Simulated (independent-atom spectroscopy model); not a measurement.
BH₆N: microprobe k-ratios

Material: BH₆N, density 0.879 g/cm³ (from a DFT-relaxed cell). k-ratios are calculated against notional pure-element standards by Monte Carlo with 8000 tracks; absorption is included, secondary fluorescence is not, and H to Be give no line. Absorption of lines under 1 keV comes from tables that are poor there, so their k-ratios are uncertain by tens of per cent; lines near an edge of the matrix are ill-defined too.

Input settings:

```yaml
task: "epma"
elements: ["B", "H", "N"]
counts: [1, 6, 1]
density: 0.879   # g/cm^3
beam_energy: 20.0   # keV
take_off_angle: 40   # deg
```

Beam 20 keV at normal incidence, take-off angle 40°.

```csv
line,mass share (%),k-ratio,k / mass fraction,escaping fraction,mean depth (nm)
B Kα,35.0,0.192,0.55,0.11,3700
N Kα,45.4,0.107,0.24,0.13,3600
```

Run: 0.41 s of CPU time on 1 thread of Intel(R) Xeon(R) Processor @ 2.60GHz (shared host), peak memory 0.87 GiB. The time includes the standards where they had not yet been cached.
